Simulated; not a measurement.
MgTe:
```
MgTe
1.0
    4.60877     0.00000     0.00000
   -2.30439     3.99132     0.00000
    0.00000     0.00000     7.49918
Mg Te
2 2
Direct
  0.66667   0.33333   0.00084
  0.33333   0.66667   0.50084
  0.66667   0.33333   0.62436
  0.33333   0.66667   0.12436
```

Relaxed with PBE.

Problem. Give charges and volumes of the independent atoms from Bader basins, PBE in a plane-wave PAW code.

Solution. 

```json
[
 {"atom": "Mg1", "Bader charge (e)": "+1.54", "Bader volume (Å³)": "8.5"},
 {"atom": "Te3", "Bader charge (e)": "-1.54", "Bader volume (Å³)": "60.1"}
]
```

Space group P6_3mc (wurtzite). The PBE relaxation kept the symmetry of its start; of distortions, only those at the zone centre were tested. Scalar-relativistic: spin–orbit coupling is off unless named, which matters more the heavier the elements.

Potentials: the later of the program's two PAW sets.
